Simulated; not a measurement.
BrSi:
```yaml
crystal:
  lattice:
    - [3.92130, 0.00000, 0.00000]
    - [-1.96065, 3.39595, 0.00000]
    - [0.00000, 0.00000, 37.00000]
  atoms:
    - { symbol: Si, position: [0.33333, 0.66667, 0.49033] }
    - { symbol: Si, position: [0.66667, 0.33333, 0.50967] }
    - { symbol: Br, position: [0.33333, 0.66667, 0.43005] }
    - { symbol: Br, position: [0.66667, 0.33333, 0.56995] }
```
The layer is periodic in x and y and isolated along z.

Relaxed with r²SCAN+D4. Special points in fractions of this cell's reciprocal vectors: Γ (0.000, 0.000, 0.000); M (0.500, 0.000, 0.000); K (0.333, 0.333, 0.000).

Q: List the band energies nearest the valence-band maximum at these points for plane-wave PAW r²SCAN+D4 with spin–orbit coupling.

A: In eV from the valence-band maximum; about four levels below and three above (degenerate sets whole), none deeper than 8.9 eV; points with the same levels are listed once.

```tsv
k	below	above
Γ	-0.16 -0.16 0.00 0.00	1.42 1.42 3.17 3.17
M	-2.15 -2.15 -0.92 -0.92	1.62 1.62 3.43 3.43
K	-2.48 -2.48 -2.03 -2.03	3.88 3.88 3.90 3.90
```

Space group P-3m1 (capped honeycomb (chair)-type). The layer was typed in or built on a layer type; whether it exists free-standing was not checked. The cell was relaxed with r²SCAN+D4 under the symmetry of its start; whether a distortion lowers the energy is not shown.

Potentials: the later of the program's two PAW sets.
